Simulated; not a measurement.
AlPt:
```yaml
crystal:
  lattice:
    - [4.87756, 0.00000, 0.00000]
    - [0.00000, 4.87756, 0.00000]
    - [0.00000, 0.00000, 4.87756]
  atoms:
    - { symbol: Al, position: [0.84412, 0.84412, 0.84412] }
    - { symbol: Al, position: [0.65588, 0.15588, 0.34412] }
    - { symbol: Al, position: [0.34412, 0.65588, 0.15588] }
    - { symbol: Al, position: [0.15588, 0.34412, 0.65588] }
    - { symbol: Pt, position: [0.15493, 0.15493, 0.15493] }
    - { symbol: Pt, position: [0.34507, 0.84507, 0.65493] }
    - { symbol: Pt, position: [0.65493, 0.34507, 0.84507] }
    - { symbol: Pt, position: [0.84507, 0.65493, 0.34507] }
```

Relaxed with r²SCAN. Special points in fractions of this cell's reciprocal vectors: Γ (0.000, 0.000, 0.000); X (0.000, 0.500, 0.000); M (0.500, 0.500, 0.000); R (0.500, 0.500, 0.500); X1 (0.500, 0.000, 0.000).

Problem. List the band energies nearest the Fermi level at these points for r²SCAN (plane waves, PAW).

Solution. In eV from the Fermi level; about four levels below and three above (degenerate sets whole), none deeper than 8.9 eV; points with the same levels are listed once.

| k | below | above |
|---|---|---|
| Γ | -1.86 -1.86 -1.86 -0.23 -0.23 -0.23 | 4.53 4.53 4.53 |
| X | -1.60 -1.60 -0.72 -0.72 | 1.31 1.31 2.95 2.95 |
| M | -2.53 -2.53 -2.34 -2.34 | 0.36 0.36 1.42 1.42 |
| R | -0.85 -0.85 -0.85 -0.85 | 7.09 7.09 7.09 7.09 |

Space group P2_13. The workflow started from a Materials Project entry (that database holds measured and hypothetical structures alike); the Crystallography Open Database copy checked does not list it. With Al and Pt taken as one species the cell has the higher symmetry Pa-3, within a small tolerance; the ordering of Al and Pt removes the inversion centre and makes this FeSi-type (B20) structure chiral. Whether it is the stable phase at ambient conditions was not checked. The cell was relaxed with r²SCAN under the symmetry of its start; its stability against distortions is not shown here. No spin polarisation was allowed. Scalar-relativistic: spin–orbit coupling is off unless named, which matters more the heavier the elements.

Potentials: the earlier of the program's two PAW sets.
